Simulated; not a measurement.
NbCr₂ (cubic Laves (MgCu2 type), Fd-3m) at seven volumes, r²SCAN in a plane-wave PAW code, scaled uniformly. One row is withheld.

| V (Å³/atom) | P (GPa) |
|---|---|
| 12.530 | 27.59 |
| 12.944 | 16.97 |
| 13.357 | 7.84 |
| 13.770 | 0.00 |
| 14.183 | -6.74 |
| 14.596 | -12.54 |
| 15.009 | ? |

Question: Fit the shown pressures and predict the withheld one.

Answer: P = (3/2)B₀(x^(7/2) − x^(5/2))[1 + (3/4)(B′ − 4)(x − 1)] with x = (V₀/V)^(2/3). Least squares on the six rows gives V₀ = 13.770 Å³/atom, B₀ = 242 GPa, B′ = 4.00. At V = 15.009, x = 0.9442 and P = -17.55 GPa. The run itself gave -17.52 GPa.

The workflow started from an entry of the Crystallography Open Database (COD). Whether it is the stable phase at ambient conditions was not checked. Symmetry was held in the r²SCAN relaxation; its stability against distortions is not shown here. The workflow began spin-polarised and lost its moments. Its formation energy is positive at this level, although the cell is complete and cubic Laves NbCr₂ is a well-known stable compound; the sign shouldn't be read as evidence that it is unstable.

Potentials: the later of the program's two PAW sets.
